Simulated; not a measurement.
Nb$_{2}$O$_{5}$ (C2/m), relaxed with PBEsol (plane waves, PAW): a = 12.8689 Å, b = 3.8204 Å, c = 3.9580 Å, α = γ = 90.00°, β = 90.66°.

* **gap (eV)**: 2.17
* **ΔH_f (eV/atom)**: -2.65
* **B₀ by P(V) fit (GPa)**: 146
* **electron conductivity mass (mₑ)**: 0.59

**Question.** The same phase is relaxed and computed with r²SCAN in the same code. What are the cell and these values now?

**Answer.** a = 12.8947 Å, b = 3.8239 Å, c = 3.9829 Å, α = γ = 90.00°, β = 90.71°.

gap (eV): 2.74
ΔH_f (eV/atom): -2.85
B₀ by P(V) fit (GPa): 142
electron conductivity mass (mₑ): 0.67

Standing as an ambient phase not checked: Nb2O5, C2/m (Nb on 4i, O on 4i, O on 2a, O on 4i). All cells were relaxed under the symmetry of their starts (and spin orders); stability against distortions was not tested throughout. Rows with no word on spin ran without spin polarisation. Spin–orbit coupling is left out wherever it is not named.

Potentials: the later of the program's two PAW sets.

The program is a plane-wave DFT code.

Formation energies count from the lowest solids of the elements computed at the same level, not from gases.
